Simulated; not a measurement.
A starting guess for Na$_{2}$S:

```yaml
crystal:
  lattice:
    - [0.00000, 3.27350, 3.27350]
    - [3.27350, 0.00000, 3.27350]
    - [3.27350, 3.27350, 0.00000]
  atoms:
    - { symbol: Na, position: [0.25000, 0.25000, 0.25000] }
    - { symbol: Na, position: [0.75000, 0.75000, 0.75000] }
    - { symbol: S, position: [0.00000, 0.00000, 0.00000] }
```

Question: What pressure does DFT-PBE with PAW potentials find here?

Answer: 0.3 GPa.

Question: Cell and atoms are relaxed under the start's symmetry. What changes?

Answer: The volume grows by 1.0 % and the energy changes by 0 meV/atom; space group Fm-3m. Structure at the end of this first relaxation, on a coarse k-mesh:
```yaml
crystal:
  lattice:
    - [0.00000, 3.28401, 3.28401]
    - [3.28401, 0.00000, 3.28401]
    - [3.28401, 3.28401, 0.00000]
  atoms:
    - { symbol: Na, position: [0.25000, 0.25000, 0.25000] }
    - { symbol: Na, position: [0.75000, 0.75000, 0.75000] }
    - { symbol: S, position: [0.00000, 0.00000, 0.00000] }
```

The PBE relaxation kept the symmetry of its start.

Potentials: the later of the program's two PAW sets.
